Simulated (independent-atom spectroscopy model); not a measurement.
**Simulated characterisation of La**

Density 6.15 g/cm³ (nominal value); formula mass 139 g/mol; mass fractions La 100.0 %.

**Photoelectron survey.** Peak areas are calculated for a homogeneous solid (computed cross sections, dipole angular factors, TPP-2M paths, tabulated binding energies of the elements, no chemical shifts). The TPP-2M gap parameter is set to 0, which shortens the paths if the solid is an insulator. Listed are full shells bound by more than 14 eV, with kinetic energy above 150 eV and area above 1 % of the strongest (a doublet is listed only if both partners pass the cuts on binding and kinetic energy, and then whole if its stronger partner passes 1 %); Auger lines and the 2s levels of N, O and F are left out, and shallow levels are bands in real solids.

Conditions: photon energy 1486.7 eV, 60° between source and analyser.

| binding energy (eV) | assignment | relative intensity |
| --- | --- | --- |
| 16.8 | La 5p3/2 | 3.2 |
| 19.3 | La 5p1/2 | 1.6 |
| 34.3 | La 5s | 1.6 |
| 102.5 | La 4d5/2 | 24.9 |
| 105.3 | La 4d3/2 | 17.3 |
| 196.0 | La 4p3/2 | 18.2 |
| 205.8 | La 4p1/2 | 8.7 |
| 274.7 | La 4s | 7.2 |
| 836.0 | La 3d5/2 | 100.0 |
| 853.0 | La 3d3/2 | 67.8 |
| 1128.0 | La 3p3/2 | 30.1 |
| 1209.0 | La 3p1/2 | 11.6 |

**X-ray optical constants.** Computed refractive index n = 1 − δ + iβ (Henke tables, independent atoms, no near-edge structure). The attenuation length counts photoabsorption alone, and no critical angle is given where β exceeds 0.3 δ.

| hν (eV) | δ | β | attenuation length (μm) | critical angle (°) |
| --- | --- | --- | --- | --- |
| 306 | 4.362e-03 | 1.433e-03 | 0.225 | – |
| 352 | 3.345e-03 | 1.232e-03 | 0.228 | – |
| 929.7 | 5.443e-04 | 6.259e-04 | 0.170 | – |
| 1520 | 3.606e-04 | 1.871e-04 | 0.347 | – |
| 1580 | 3.415e-04 | 1.654e-04 | 0.378 | – |
| 2293.2 | 1.788e-04 | 4.941e-05 | 0.871 | 1.08 |
| 2984.3 | 1.071e-04 | 2.045e-05 | 1.62 | 0.839 |
| 5414.7 | 2.708e-05 | 2.387e-06 | 7.63 | 0.422 |
| 12398.4 | 6.839e-06 | 5.686e-07 | 14.0 | 0.212 |
| 22162.9 | 2.114e-06 | 6.452e-08 | 69.0 | 0.118 |

The total electron density is 1.52 per Å³.

**X-ray optical constants.** Computed refractive index n = 1 − δ + iβ (Henke tables, independent atoms, no near-edge structure). The attenuation length counts photoabsorption alone, and no critical angle is given where β exceeds 0.3 δ.

```tsv
hν (eV)	δ	β	attenuation length (μm)	critical angle (°)
75.6	2.419e-02	5.427e-03	0.240	12.6
91.84	2.632e-03	4.943e-03	0.217	–
92.5	1.751e-03	4.986e-03	0.214	–
392.4	2.759e-03	1.059e-03	0.237	–
524.9	1.665e-03	6.116e-04	0.307	–
676.8	9.247e-04	3.043e-04	0.479	–
929.7	5.443e-04	6.259e-04	0.170	–
1650	3.196e-04	1.440e-04	0.415	–
7850	1.653e-05	3.032e-06	4.15	0.329
9251.7	1.217e-05	1.673e-06	6.38	0.283
17479.3	3.423e-06	1.575e-07	35.8	0.150
```

The total electron density is 1.52 per Å³.

**Photoelectron survey.** Peak areas are calculated for a homogeneous solid (computed cross sections, dipole angular factors, TPP-2M paths, tabulated binding energies of the elements, no chemical shifts). The TPP-2M gap parameter is set to 0, which shortens the paths if the solid is an insulator. Listed are full shells bound by more than 14 eV, with kinetic energy above 150 eV and area above 1 % of the strongest (a doublet is listed only if both partners pass the cuts on binding and kinetic energy, and then whole if its stronger partner passes 1 %); Auger lines and the 2s levels of N, O and F are left out, and shallow levels are bands in real solids.

Conditions: photon energy 1486.7 eV, 45° between source and analyser.

```tsv
binding energy (eV)	assignment	relative intensity
16.8	La 5p3/2	2.8
19.3	La 5p1/2	1.4
34.3	La 5s	1.4
102.5	La 4d5/2	23.7
105.3	La 4d3/2	16.4
196.0	La 4p3/2	16.0
205.8	La 4p1/2	7.7
274.7	La 4s	6.0
836.0	La 3d5/2	100.0
853.0	La 3d3/2	68.2
1128.0	La 3p3/2	29.0
1209.0	La 3p1/2	11.3
```
